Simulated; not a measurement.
# H in ScCu

The calculation used an electronic-structure code, DFT PBE, scalar-relativistic, plane waves, PAW.

Plane waves to 420 eV, a k mesh through Γ of 12×12×12 on the computed 2-atom cell and Gaussian smearing (0.10 eV); no spin polarisation for the host; each changed cell takes a mesh and smearing chosen by its own gap and starts from the host's moments or customary ones, or runs without spin. Cells and atoms are relaxed to the nearest stationary point that keeps the symmetry of their start (forces under 0.02 to 0.04 eV/Å, stress under 0.1 to 0.2 GPa); energies are at zero smearing, without zero-point or thermal terms.

Relaxed host (gap on the mesh 0 eV):

```
Sc Cu
1.0
     3.25866    0.00000    0.00000
     0.00000    3.25866    0.00000
     0.00000    0.00000    3.25866
Sc Cu
1 1
Direct
  0.50000 0.50000 0.50000
  0.00000 0.00000 0.00000
```

Cases: (1) 3 H in a 1×1×1 repeat of the cell, at (0.000 0.000 0.500), (0.500 0.000 0.000), (0.000 0.500 0.000) in fractions of that repeat, 1.63 Å from the nearest atom of the relaxed host; (2) 1 H in a 2×2×1 repeat of the cell, at (0.500 0.500 0.500) in fractions of that repeat, 1.63 Å from the nearest atom of the relaxed host.

The table gives the energy per H taken from half an H2 molecule (negative: uptake is favourable), the swelling and the final surroundings.

```tsv
case	formula	energy per H (eV)	ΔV (%)	principal strains (%)	nearest host atoms of the first H	gap (eV)
1	ScCuH3	-0.01	+19.2	+6.0 +6.0 +6.0	2 (Cu) from 1.73 Å	0
2	Sc4Cu4H	-0.21	+1.6	+4.3 -1.3 -1.3	2 (Cu) from 1.70 Å	0
```

Each ion keeps what symmetry its start has, so a lower place off a symmetric site can be missed, above all for H.

Relaxed structure of case 2, the lowest per ion:

```cif
data_structure
_symmetry_space_group_name_H-M 'P4/mmm'
_symmetry_Int_Tables_number 123
_cell_length_a 6.4321
_cell_length_b 6.4321
_cell_length_c 3.3994
_cell_angle_alpha 90.000
_cell_angle_beta 90.000
_cell_angle_gamma 90.000
_cell_volume 140.64
loop_
_atom_site_label
_atom_site_type_symbol
_atom_site_symmetry_multiplicity
_atom_site_Wyckoff_symbol
_atom_site_fract_x
_atom_site_fract_y
_atom_site_fract_z
_atom_site_occupancy
Sc1 Sc 4 k 0.24702 0.24702 0.50000 1
Cu1 Cu 1 a 0.00000 0.00000 0.00000 1
Cu2 Cu 2 f 0.00000 0.50000 0.00000 1
Cu3 Cu 1 c 0.50000 0.50000 0.00000 1
H1 H 1 d 0.50000 0.50000 0.50000 1
```

Cost: 3 runs of about 2 core-minutes in all, on Arm Neoverse V2 (shared hosts).